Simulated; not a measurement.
**GeAs5: balancing the decomposition**

Theory: DFT PBE, scalar-relativistic, plane waves, PAW. All cells share a 420 eV cutoff and Γ-centred k meshes spaced at most about 0.3 Å⁻¹ (about 0.25 or finer for metals, 2π included). No spin polarisation.

Formation energies are uncorrected and refer to the elements' standard structures at the same level.

All energies are static (0 K, no zero-point motion). No dispersion correction is applied, so the spacing and binding between layers, chains or molecules are poorly described (GeAs2 Pbam). In GeAs5 P6/mmm an odd number of electrons in the primitive cell allows no gap without spin; a larger cell or a magnetic state could open one. The reference form of As is held partly by dispersion forces, which this level lacks.

A trial structure of GeAs5 (reached from: BaSn5 type (P6/mmm); relaxed: space group P6/mmm (No. 191), a = 4.891 Å, c = 5.705 Å) has a formation energy of 0.403 eV/atom. At its composition the lowest mixture among the elements and 4 reference phases computed alike (others may be missing) consists of these:

| phase | source | ΔE_f (eV/atom) |
| --- | --- | --- |
| As (solid) | element | -0.001 |
| GeAs2 (Pbam) | Materials Project | -0.053 |

The lowest database cell of As (-0.001) lies slightly below the reference, hence the non-zero entry.

Q: Write the balanced decomposition and find its energy per atom, per formula unit and per mole of formula units.

A: Balancing Ge and As gives GeAs5 → 3 As + GeAs2. The left side holds 6 atoms, and the products take 3/6 (As) and 3/6 (GeAs2) of them. The mixture therefore lies at 3/6 × (-0.001) + 3/6 × (-0.053) = -0.027 eV/atom. The reaction energy is -0.027 − (0.403) = -0.430 eV/atom. Times 6 atoms that is -2.580 eV per GeAs5, and times 96.485 it is -249 kJ per mole of GeAs5. Decomposition is downhill, so the trial structure is unstable against this mixture.
